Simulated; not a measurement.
As:
```yaml
crystal:
  lattice:
    - [-1.65742, 1.65742, 1.65742]
    - [1.65742, -1.65742, 1.65742]
    - [1.65742, 1.65742, -1.65742]
  atoms:
    - { symbol: As, position: [0.00000, 0.00000, 0.00000] }
```

Relaxed with PBEsol. Special points in fractions of this cell's reciprocal vectors: Γ (0.000, 0.000, 0.000); H (0.500, -0.500, 0.500); N (0.000, 0.000, 0.500); P (0.250, 0.250, 0.250).

Q: List the band energies nearest the Fermi level at these points for plane-wave PAW PBEsol with spin–orbit coupling.

A: In eV from the Fermi level; about four levels below and three above (degenerate sets whole), none deeper than 8.9 eV; … stands for higher levels left out; points with the same levels are listed once.

```
k                    below                          above
-  -----------------------  -----------------------------
Γ                        –  5.99 5.99 6.60 6.60 6.60 6.60
H  -2.09 -2.09 -2.09 -2.09            3.67 3.67 3.67 3.67
N              -6.69 -6.69            2.18 2.18 4.68 4.68
P  -3.22 -3.22 -3.22 -3.22                  18.30 18.30 …
```

Space group Im-3m (bcc (W type)). The cell is a constructed one: a structure type filled with these elements; neither database checked (COD, Materials Project) lists it. It is not the phase usual at ambient conditions (space group No. 166). The cell was relaxed with PBEsol under the symmetry of its start; whether a distortion lowers the energy is not shown.

Potentials: the earlier of the program's two PAW sets. The files were generated under PBE; for other functionals the program regenerates the frozen cores, and for LDA and PBEsol the local potential too.
